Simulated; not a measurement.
CdTe:
```xyz
6
Lattice="4.5233 0.0000 0.0000 -2.2617 3.9173 0.0000 0.0000 0.0000 10.2637" Properties=species:S:1:pos:R:3 pbc="T T T"
Cd     2.2634     0.0000     6.8425
Cd    -1.1317     1.9602     3.4212
Cd     1.1299     1.9571     0.0000
Te     2.2628     0.0000     1.7106
Te    -1.1314     1.9597     8.5531
Te     1.1302     1.9576     5.1318
```

Relaxed with PBEsol. Special points in fractions of this cell's reciprocal vectors: Γ (0.000, 0.000, 0.000); M (0.500, 0.000, 0.000); K (0.333, 0.333, 0.000); A (0.000, 0.000, 0.500); L (0.500, 0.000, 0.500); H (0.333, 0.333, 0.500).

**Question.** List the band energies nearest the valence-band maximum at these points for PBEsol in a plane-wave PAW code.

**Answer.** In eV from the valence-band maximum; about four levels below and three above (degenerate sets whole), none deeper than 8.9 eV; points with the same levels are listed once.

```csv
k,below,above
Γ,-0.62 -0.62 -0.45 -0.07,0.09 2.40 2.40
M,-1.70 -1.50 -1.20 -1.13,1.50 1.70 2.48
K,-2.48 -2.48 -1.78 -1.22 -1.22,1.05 2.66 2.66
A,-0.67 -0.55 -0.55 0.00,1.76 1.76 2.44
L,-1.61 -1.60 -1.36 -1.08,1.19 2.17 2.84
H,-2.67 -2.67 -1.65 -0.75,2.58 2.58 2.66
```

Space group P6_222. The start of the workflow was typed in or built on a structure type; neither database checked (COD, Materials Project) lists it. It is not the phase usual at ambient conditions (space group No. 216). The cell was relaxed with PBEsol under the symmetry of its start; of distortions, only those at the zone centre were tested. Point labels and valley counts follow the cell and symmetry of the run, lower than the named group. Scalar-relativistic: spin–orbit coupling is off unless named, which matters more the heavier the elements.

Potentials: the earlier of the program's two PAW sets. The files were generated under PBE; for other functionals the program regenerates the frozen cores, and for LDA and PBEsol the local potential too.
